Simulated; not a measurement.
# NbP, first-principles data

NbP:
```xyz
2
Lattice="3.1077 0.0000 0.0000 0.0000 3.1077 0.0000 0.0000 0.0000 3.1077" Properties=species:S:1:pos:R:3 pbc="T T T"
Nb     0.0000     0.0000     0.0000
P      1.5539     1.5539     1.5539
```

Space group Pm-3m (No. 221), CsCl type; conventional cell a = 3.108 Å, b = 3.108 Å, c = 3.108 Å, α = 90.00°, β = 90.00°, γ = 90.00°.

Method: the unnamed program at the r²SCAN level (PAW). The cell and atoms are relaxed at this level. Other levels are named where they apply.

Cell and energy:

* **Volume per atom**: 15.01 Å³
* **Density**: 6.85 g/cm³
* **Formation energy from the elements (no fitted shifts)**: -0.68 eV/atom

Electronic structure:

Electronic character: metallic (no gap)
Density of states at the Fermi level: 0.49 states/eV per atom (mean over ±0.08 eV)
Gap with spin–orbit coupling: none (metallic)

Mechanics:

Bulk modulus (Birch–Murnaghan fit): 195 GPa
Pressure derivative B′: 4.2
Elastic constants (relaxed ions, GPa): C11 = 382, C12 = 104, C44 = 123
Mechanical stability: stable (all eigenvalues of C positive)
Hill bulk and shear moduli: 196 and 129 GPa
Young's modulus: 318 GPa
Poisson's ratio: 0.23
Debye temperature from the elastic constants: 580 K

Charges:

* **Bader charges**: Nb +1.17, P -1.17 e

A made-up cell: these elements were put on the sites of a structure type; neither database checked (COD, Materials Project) lists it. COD files the formula under space group No. 141, so this cell is another polymorph or a model. Its standing as an ambient phase is unchecked. The cell was relaxed with r²SCAN under the symmetry of its start; its stability against distortions is not shown here. No spin polarisation was allowed. As this level gives no gap, shear constants depend on the k-mesh and smearing (Fermi–Dirac, 0.1 eV here). The references are the lowest solids computed at this level, not always the standard phases. Spin–orbit coupling is left out wherever it is not named.

Potentials: the earlier of the program's two PAW sets. The files were generated under PBE; for other functionals the program regenerates the frozen cores, and for LDA and PBEsol the local potential too.
